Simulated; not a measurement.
The cell whose phonons are given is a generated cell of Rh: the first start was made by placing the elements on the sites of a structure type, and the end was not matched to a known phase here, so it may be hypothetical. Known forms of Rh include space group No. 225.

Phonons of a relaxed structure of Rh by density-functional perturbation theory (low response-accuracy setting, no LO–TO term) at Γ and zone-boundary points with q components 0 or ½ of the primitive reciprocal vectors. The numbers are results of PBEsol (plane waves to 420 eV, PAW, scalar-relativistic), not measurements. Γ-centred k-mesh 20×20×6, Fermi–Dirac smearing 0.05 eV. The values are rounded to 5 cm⁻¹; in metals and narrow-gap cells they move by 10 % and more with mesh and smearing.

```
CELL_PARAMETERS angstrom
      2.67525     0.00000     0.00000
     -1.33762     2.31683     0.00000
      0.00000     0.00000     8.73141
ATOMIC_POSITIONS crystal
  Rh 0.00000 0.00000 0.00000
  Rh 0.00000 0.00000 0.50000
  Rh 0.33333 0.66667 0.25000
  Rh 0.66667 0.33333 0.75000
```

Space group P6₃/mmc (No. 194), AFLOW prototype A_hP4_194_ac (A3', as in La).

| q | wavenumbers (cm⁻¹; i marks imaginary) |
|---|---|
| Γ | 0 (×3), 95 (×2), 115 (×2), 140 (×2), 200 (×2), 255 |
| M (½, 0, 0) | 140 (×2), 170 (×2), 175 (×2), 180, 195, 220, 230, 245 (×2) |
| A (0, 0, ½) | 55 (×4), 120 (×2), 135 (×4), 240 (×2) |
| L (½, 0, ½) | 155 (×4), 185 (×2), 190 (×2), 235 (×2), 240 (×2) |

No instability shows at these points (nothing beyond 15i cm⁻¹, the threshold used here). Other wavevectors were not sampled, so this does not prove stability.

No spin polarisation in the result.
